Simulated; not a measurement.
# BiF3-type RaH3

Method: PBEsol, scalar-relativistic; no spin polarisation; PAW, 600 eV, 8×8×8 k-mesh, Gaussian smearing of 0.05 eV; PAW files: the program's generated set soft_2.

```cif
data_structure
_symmetry_space_group_name_H-M 'Fm-3m'
_symmetry_Int_Tables_number 225
_cell_length_a 6.3855
_cell_length_b 6.3855
_cell_length_c 6.3855
_cell_angle_alpha 90.000
_cell_angle_beta 90.000
_cell_angle_gamma 90.000
_cell_volume 260.37
loop_
_atom_site_label
_atom_site_type_symbol
_atom_site_symmetry_multiplicity
_atom_site_Wyckoff_symbol
_atom_site_fract_x
_atom_site_fract_y
_atom_site_fract_z
_atom_site_occupancy
Ra1 Ra 4 a 0.00000 0.00000 0.00000 1
H1 H 4 b 0.50000 0.00000 0.00000 1
H2 H 8 c 0.25000 0.75000 0.75000 1
```

The structure was built from a prototype; whether the compound forms in it isn't claimed.

The pressure at this geometry is -2.9 GPa.

Q: Which orbitals carry the states at the Fermi level, and how many states are there?

A: Within 0.1 eV of it: H 1s 94 % (shares among the projected shells). The density of states at the Fermi level is about 1.9 states/eV per cell, averaged over 0.3 eV.

Density of states (tetrahedra, averaged over 0.5 eV; states/eV per cell of 4 atoms; energy in eV from the Fermi level; projections on Löwdin-orthogonalised atomic orbitals, summed over sites):

```csv
E,total,H 1s,Ra 7s,Ra 6p
-4.10,0.02,0.01,0.01,0.00
-3.60,0.12,0.06,0.05,0.01
-3.10,0.23,0.11,0.09,0.02
-2.60,0.41,0.22,0.14,0.04
-2.10,0.89,0.56,0.23,0.07
-1.60,1.75,1.33,0.26,0.09
-1.10,3.09,2.75,0.06,0.13
-0.60,2.05,1.85,0.01,0.09
-0.10,2.03,1.79,0.02,0.09
0.40,0.91,0.83,0.01,0.01
0.90,0.34,0.32,0.00,0.00
1.40,0.15,0.14,0.00,0.00
1.90,0.01,0.01,0.00,0.00
2.40,0.00,0.00,0.00,0.00
2.90,0.00,0.00,0.00,0.00
3.40,0.00,0.00,0.00,0.00
3.90,0.00,0.00,0.00,0.00
```

With 23 valence electrons in the calculation's cell and no magnetic order, the bands, two electrons each, can't all be full or empty: band theory demands a metal. A formal count (Ra²⁺, H⁻) falls 1 electron a formula unit short of closing the anions' shells, so the anion bands keep holes, which fits the metal found.

 Spin–orbit coupling, which matters for such heavy elements, is left out. Spin polarisation wasn't tried.

Timing: a run of the PBEsol single point behind this (4 atoms in its input) took 11 s on 4 threads of Arm Neoverse N1, with a peak memory of 0.55 GiB. Command: `dft run input.yaml --threads 4 --pin off --max-ram 4096MiB --backend cpu --events-out ev --progress --plain --runs-dir out`. The host was shared, and the program was a development build.
